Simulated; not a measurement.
Q: Each is relaxed and computed with r²SCAN (plane waves, PAW). Which is the only one with a gap?
A. Ti2HC, R-3m (Ti on 6c, H on 3a, C on 3b)
B. CoLi5Nb5O18Ti, P3 (Pearson symbol hP30)
C. CoGe2, Cmce (Co on 8d, Ge on 8f, Ge on 8e)
D. LiCoAs, P4/nmm (Li on 2c, Co on 2a, As on 2c)

A: B, CoLi5Nb5O18Ti, P3 (Pearson symbol hP30). CoLi5Nb5O18Ti: gap 1.54 eV (indirect); LiCoAs: metal; CoGe2: metal; Ti2HC: metal. Spin orders computed, not proven ground states: CoLi5Nb5O18Ti, P3 (Pearson symbol hP30) ferromagnetic. Typed or built starts, not in the databases checked: CoLi5Nb5O18Ti, P3 (Pearson symbol hP30). Standing as an ambient phase not checked: LiCoAs, P4/nmm (Li on 2c, Co on 2a, As on 2c); CoGe2, Cmce (Co on 8d, Ge on 8f, Ge on 8e); Ti2HC, R-3m (Ti on 6c, H on 3a, C on 3b). All cells were relaxed under the symmetry of their starts (and spin orders); stability against distortions was not tested throughout. Rows with no word on spin ran without spin polarisation. No Hubbard U is applied. Scalar-relativistic: spin–orbit coupling is off unless named, which matters more the heavier the elements.

Potentials: the later of the program's two PAW sets.
